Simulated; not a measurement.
Ge₂Pt₃ and its competing phases

These are results of DFT PBE, scalar-relativistic, plane waves, PAW, not measurements. Settings: cutoff 420 eV, Γ-centred meshes spaced at most about 0.3 Å⁻¹, and about 0.25 Å⁻¹ or finer for metals (2π included), Gaussian smearing. No spin polarisation.

The zero of energy is the elements' standard structures at the same level; no fitted shifts are applied.

All energies are static (0 K, no zero-point motion). These runs have no spin–orbit coupling, which can matter for Pt.

The competitors are the elements and 6 reference phases of this chemical system (from databases or known types: Ge2Pt, Ge2Pt3, Ge3Pt2, GePt, GePt2, GePt3), relaxed at the same level; other known phases may be missing.

The candidate was reached from: random cell.

```cif
data_structure
_symmetry_space_group_name_H-M 'Fmmm'
_symmetry_Int_Tables_number 69
_cell_length_a 5.2370
_cell_length_b 8.2281
_cell_length_c 8.2788
_cell_angle_alpha 90.000
_cell_angle_beta 90.000
_cell_angle_gamma 90.000
_cell_volume 356.74
loop_
_atom_site_label
_atom_site_type_symbol
_atom_site_symmetry_multiplicity
_atom_site_Wyckoff_symbol
_atom_site_fract_x
_atom_site_fract_y
_atom_site_fract_z
_atom_site_occupancy
Ge1 Ge 8 f 0.75000 0.75000 0.25000 1
Pt1 Pt 8 h 0.50000 0.66077 0.00000 1
Pt2 Pt 4 b 0.50000 0.00000 0.00000 1
```

Question: Where does it stand against these competitors?

Answer: Not the lowest form: another structure of the same formula lies lower. Its formation energy is -0.013 eV/atom. The lowest competing phase at this composition is this:

| phase | space group | source | share of atoms | ΔE_f (eV/atom) |
| --- | --- | --- | --- | --- |
| Ge2Pt3 | Pnma (No. 62) | COD | 1.0000 | -0.425 |

The candidate lies 0.41 eV/atom above this phase. The candidate matches no cell in the subsets of the Crystallography Open Database and the Materials Project at hand. The margin is far too high for a likely synthesis. It holds Ge–Ge chains (shortest 2.62 Å).
